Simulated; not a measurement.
A starting guess for Be:

```yaml
crystal:
  lattice:
    - [2.29000, 0.00000, 0.00000]
    - [-1.14500, 1.98320, 0.00000]
    - [0.00000, 0.00000, 3.58843]
  atoms:
    - { symbol: Be, position: [0.33333, 0.66667, 0.75000] }
    - { symbol: Be, position: [0.66667, 0.33333, 0.25000] }
```

Q: What pressure does DFT-PBEsol with PAW potentials find here?

A: -4.5 GPa.

Q: Cell and atoms are relaxed under the start's symmetry. What changes?

A: The volume shrinks by 3.8 % and the energy changes by -5 meV/atom; space group P6_3/mmc. Structure at the end of this first relaxation, on a 16×16×9 k-mesh:
```yaml
crystal:
  lattice:
    - [2.25819, 0.00000, 0.00000]
    - [-1.12909, 1.95565, 0.00000]
    - [0.00000, 0.00000, 3.54887]
  atoms:
    - { symbol: Be, position: [0.33333, 0.66667, 0.75000] }
    - { symbol: Be, position: [0.66667, 0.33333, 0.25000] }
```

The cell was relaxed with PBEsol under the symmetry of its start.

Potentials: the earlier of the program's two PAW sets. The files were generated under PBE; for other functionals the program regenerates the frozen cores, and for LDA and PBEsol the local potential too.
